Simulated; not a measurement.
Zn$_{4}$TeS$_{3}$ in space group P-4m2 (No. 115; Pearson symbol tP8) at seven volumes, plane-wave PAW PBEsol, shape and atoms relaxed at each. One row is withheld.

| V (Å³/atom) | P (GPa) | gap on the k-mesh (eV) |
|---|---|---|
| 19.293 | 8.10 | 1.36 |
| 19.929 | 4.94 | 1.27 |
| 20.565 | 2.27 | 1.17 |
| 21.201 | 0.00 | 1.07 |
| 21.837 | -1.92 | 0.97 |
| 22.473 | ? | ? |
| 23.109 | -4.94 | 0.78 |

Question: Fit the shown pressures and predict the withheld one.

Answer: Third-order Birch–Murnaghan: P = (3/2)B₀(x^(7/2) − x^(5/2))[1 + (3/4)(B′ − 4)(x − 1)] with x = (V₀/V)^(2/3). Least squares on the six rows gives V₀ = 21.202 Å³/atom, B₀ = 69.49 GPa, B′ = 4.47. At V = 22.473, x = 0.9619 and P = -3.55 GPa. The run itself gave -3.56 GPa.

Question: Do the same for the gap.

Answer: A parabola in y = ln(V/V₀) gives E_g = 1.07 + (-3.3)y + (-2)y² eV, with the coefficients rounded here; at y = 0.0582 the unrounded fit gives 0.88 eV. The run gave 0.88 eV.

The start of the workflow was typed in or built on a structure type; neither database checked (COD, Materials Project) lists it. Its standing as an ambient phase is unchecked. Symmetry was held in the PBEsol relaxation; whether a distortion lowers the energy is not shown. Spin–orbit coupling is left out wherever it is not named.

Potentials: the earlier of the program's two PAW sets. The files were generated under PBE; for other functionals the program regenerates the frozen cores, and for LDA and PBEsol the local potential too.
